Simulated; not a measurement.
Starting structure of a cell relaxation (symmetry kept):

```xyz
6
Lattice="3.9514 0.0000 0.0000 0.0000 3.9514 0.0000 0.0000 0.0000 6.9867" Properties=species:S:1:pos:R:3 pbc="T T T"
Sr    0.0000    0.0000    1.6944
Sr    0.0000    0.0000    5.2922
Cu    1.9757    1.9757    0.0000
Se    1.9757    1.9757    3.4933
O     0.0000    1.9757    0.0000
O     1.9757    0.0000    0.0000
```

Level of theory: DFT PBE, scalar-relativistic, plane waves, PAW.

Plane waves to 420 eV, a k mesh through Γ of 10×10×6 on the computed 6-atom cell and Gaussian smearing (0.10 eV); collinear spin from starting moments -0 -0 0.14 -0 0.05 0.05 μB.

Task: What does it relax to?

Result: The volume increases by 0.11 Å³/atom to 18.29 Å³/atom, and the energy falls by 0.6 meV/atom. The cell ends with a moment of 0.00 μB (only this magnetic start was tried). Final structure:
```cif
data_structure
_symmetry_space_group_name_H-M 'P 1'
_symmetry_Int_Tables_number 1
_cell_length_a 3.9488
_cell_length_b 3.9488
_cell_length_c 7.0376
_cell_angle_alpha 90.000
_cell_angle_beta 90.000
_cell_angle_gamma 90.000
_cell_volume 109.74
loop_
_atom_site_label
_atom_site_type_symbol
_atom_site_fract_x
_atom_site_fract_y
_atom_site_fract_z
_atom_site_occupancy
Sr1 Sr 0.00000 0.00000 0.23986 1
Sr2 Sr 0.00000 0.00000 0.76014 1
Cu1 Cu 0.50000 0.50000 0.00000 1
Se1 Se 0.50000 0.50000 0.50000 1
O1 O 0.00000 0.50000 0.00000 1
O2 O 0.50000 0.00000 0.00000 1
```

Course of the relaxation (steps run on the plane waves of an earlier cell, and the basis is chosen afresh near the end, so energy and pressure can step there; trial steps that raised the energy were taken back; energies are free energies):

```csv
step,E − E_final (meV/atom),largest force component (eV/Å),P (GPa),V (Å³/atom)
1,0.6,0.139,-0.01,18.18
2,1.6,0.288,0.40,18.33
3,0.2,0.001,0.03,18.27
4,0.2,0.001,0.01,18.28
5,0.0,0.001,0.02,18.28
6,0.0,0.000,0.00,18.29
7,0.0,0.000,0.00,18.29
```

Cost: 1 run of about 11 core-minutes, on AMD EPYC (Zen 3) (shared hosts).